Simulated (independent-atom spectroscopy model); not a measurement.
# X-ray reflectivity of TiO₂ / SnO₂ / In / Ag / Al₂O₃

Calculated: specular X-ray reflectivity by Parratt recursion with Névot-Croce roughness and Henke factors; no beam divergence or background; θ is the grazing angle of incidence, not 2θ. Photon energy 17479.3 eV; layers from the top.

| layer | density (g/cm³) | thickness (nm) | roughness of its top (nm) |
| --- | --- | --- | --- |
| TiO₂ | 3.82 | 5.18 | 0.28 |
| SnO₂ | 6.94 | 36.8 | 0.65 |
| In | 6.75 | 1.87 | 0.62 |
| Ag | 9.21 | 3.59 | 0.22 |
| Al₂O₃ | 3.95 | substrate | 0.41 |

(θ (°), log₁₀ R): (0.060, -0.01), (0.070, -0.01), (0.080, -0.01), (0.090, -0.01), (0.100, -0.01), (0.110, -0.01), (0.120, -0.02), (0.130, -0.02), (0.140, -0.03), (0.150, -0.05), (0.160, -0.10), (0.170, -1.13), (0.180, -0.88), (0.190, -1.36), (0.200, -1.19), (0.210, -1.96), (0.220, -1.53), (0.230, -1.74), (0.240, -1.77), (0.250, -1.73), (0.260, -2.15), (0.270, -1.95), (0.280, -1.72), (0.290, -2.04), (0.300, -2.76), (0.310, -1.96), (0.320, -1.83), (0.330, -2.30), (0.340, -3.20), (0.350, -2.11), (0.360, -1.98), (0.370, -2.42), (0.380, -4.05), (0.390, -2.38), (0.400, -2.18), (0.410, -2.51), (0.420, -4.55), (0.430, -2.79), (0.440, -2.45), (0.450, -2.66)

The reflectivity stays below one half from 0.17° on. Away from its ends the grid shows 9 minima deeper than 0.02 in log₁₀ R, and log₁₀ R is -2.7 at 0.45°.
